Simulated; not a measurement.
W:
```yaml
crystal:
  lattice:
    - [2.75237, 0.00000, 0.00000]
    - [-1.37618, 2.38362, 0.00000]
    - [0.00000, 0.00000, 4.88917]
  atoms:
    - { symbol: W, position: [0.33333, 0.66667, 0.75000] }
    - { symbol: W, position: [0.66667, 0.33333, 0.25000] }
```

Relaxed with PBEsol. Special points in fractions of this cell's reciprocal vectors: Γ (0.000, 0.000, 0.000); M (0.500, 0.000, 0.000); K (0.333, 0.333, 0.000); A (0.000, 0.000, 0.500); L (0.500, 0.000, 0.500); H (0.333, 0.333, 0.500).

List the band energies nearest the Fermi level at these points for PBEsol with spin–orbit coupling in a plane-wave PAW code.

In eV from the Fermi level; about four levels below and three above (degenerate sets whole), none deeper than 8.9 eV; points with the same levels are listed once.

| k | below | above |
|---|---|---|
| Γ | -0.23 -0.23 -0.16 -0.16 | 0.47 0.47 1.90 1.90 |
| M | -0.60 -0.60 -0.01 -0.01 | 4.82 4.82 5.88 5.88 |
| K | -1.71 -1.71 -1.53 -1.53 | 0.37 0.37 3.16 3.16 |
| A | -0.15 -0.15 -0.15 -0.15 | 3.50 3.50 3.50 3.50 |
| L | -3.58 -3.58 -3.58 -3.58 | 1.14 1.14 1.14 1.14 |
| H | -1.57 -1.57 -1.30 -1.30 | 0.50 0.50 0.82 0.82 |

Space group P6_3/mmc (hcp (Mg type)). The start of the workflow was typed in or built on a structure type; the Crystallography Open Database copy checked does not list it. It is not the phase usual at ambient conditions (space group No. 229). Symmetry was held in the PBEsol relaxation; of distortions, only those at the zone centre were tested. No spin polarisation was allowed.

Potentials: the earlier of the program's two PAW sets. The files were generated under PBE; for other functionals the program regenerates the frozen cores, and for LDA and PBEsol the local potential too.
